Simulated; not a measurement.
AlPd:
```yaml
crystal:
  lattice:
    - [3.05182, 0.00000, 0.00000]
    - [0.00000, 3.05182, 0.00000]
    - [0.00000, 0.00000, 3.05182]
  atoms:
    - { symbol: Pd, position: [0.00000, 0.00000, 0.00000] }
    - { symbol: Al, position: [0.50000, 0.50000, 0.50000] }
```

Relaxed with r²SCAN.

Q: Map the valence electron density (e/Å³), cut off at 3 on the plane through (0.000, 0.000, 0.000) spanned by u = [1, 0, 0] and v = [0, 1, 1] in lattice vectors, from r²SCAN in a plane-wave PAW code.

A: x is the fraction of u, y of v (the angle between them is 90°; rows are the nearest grid lines); atoms in the plane: Pd at (0.00, 0.00), Al at (0.50, 0.50).
```
|99998210001289999|
|99996210001269999|
|99994100000149999|
|99952100000125999|
|76421100000112467|
|22111000000011122|
|11000000000000011|
|00000000000000000|
|00000000000000000|
|00000000000000000|
|00000000000000000|
|00000000000000000|
|00000000000000000|
|00000000000000000|
|00000000000000000|
|00000000000000000|
|11000000000000011|
|22111000000011122|
|76421100000112467|
|99952100000125999|
|99994100000149999|
|99996210001269999|
|99998210001289999|
```
Scale: ten equal steps from 0.043 (start of '0') to 3.00 (end of '9'), in the order '0123456789'; x runs from 0.000 to 1.00, y from 0.000 (bottom) to 1.00 (top).

The density is the valence pseudo-density with augmentation charge, so density and ELF within about 1 Å of a nucleus are not all-electron values.

Space group Pm-3m (CsCl type). The start of the workflow was typed in or built on a structure type; the Crystallography Open Database copy checked does not list it. Whether it is the stable phase at ambient conditions was not checked. The r²SCAN relaxation kept the symmetry of its start; whether a distortion lowers the energy is not shown. The run is not spin-polarised.

Potentials: the earlier of the program's two PAW sets.
